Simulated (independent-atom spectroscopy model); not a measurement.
Simulated ion backscattering from a thin film (Rutherford cross sections with L'Ecuyer screening, mean atomic weights, no energy loss or resonances); ideal resolution, and atoms about as light as the ion give no peak. Conditions: 0.3 MeV ¹H ions, scattering angle 150°.

Question: Which composition gives this spectrum?

```
energy (keV)  relative intensity
       211.7                0.47
       280.5                12.8
       293.9               100.0
```

In this model the signal per atom, relative to the largest, is 0.00473 for the peak at 211.7, 0.128 for the peak at 280.5, 1.00 for the peak at 293.9.

A. FeB₂W₂
B. Fe₂B₃W₂
C. FeBW
D. Fe₂₂B₆W

Answer: C. Assignments: 211.7 B, 280.5 Fe, 293.9 W. Intensity over signal per atom gives B 0.47/0.00473 ≈ 100, Fe 12.8/0.128 ≈ 100, W 100.0/1.00 ≈ 100, in the ratio 1 : 1 : 1.
